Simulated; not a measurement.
ZnCu2GeS4 in space group I-4 (No. 82; Pearson symbol tI16) at seven volumes, the unnamed program at the r²SCAN level (PAW), shape and atoms relaxed at each. One row is withheld.

```tsv
V (Å³/atom)	P (GPa)	gap on the k-mesh (eV)
16.861	9.80	1.45
17.417	5.95	1.30
17.972	2.72	1.15
18.528	0.01	1.02
19.084	-2.28	0.89
19.640	?	?
20.196	-5.80	0.66
```

Fit the shown pressures and predict the withheld one.

Third-order Birch–Murnaghan: P = (3/2)B₀(x^(7/2) − x^(5/2))[1 + (3/4)(B′ − 4)(x − 1)] with x = (V₀/V)^(2/3). Least squares on the six rows gives V₀ = 18.529 Å³/atom, B₀ = 82.78 GPa, B′ = 4.80. At V = 19.640, x = 0.9619 and P = -4.19 GPa. The run itself gave -4.19 GPa.

Do the same for the gap.

A parabola in y = ln(V/V₀) gives E_g = 1.02 + (-4.4)y + (2)y² eV; at y = 0.0582 that is 0.77 eV. The run gave 0.77 eV.

The cell was relaxed with r²SCAN under the symmetry of its start. The run is not spin-polarised. Spin–orbit coupling is left out wherever it is not named.

Potentials: the later of the program's two PAW sets.
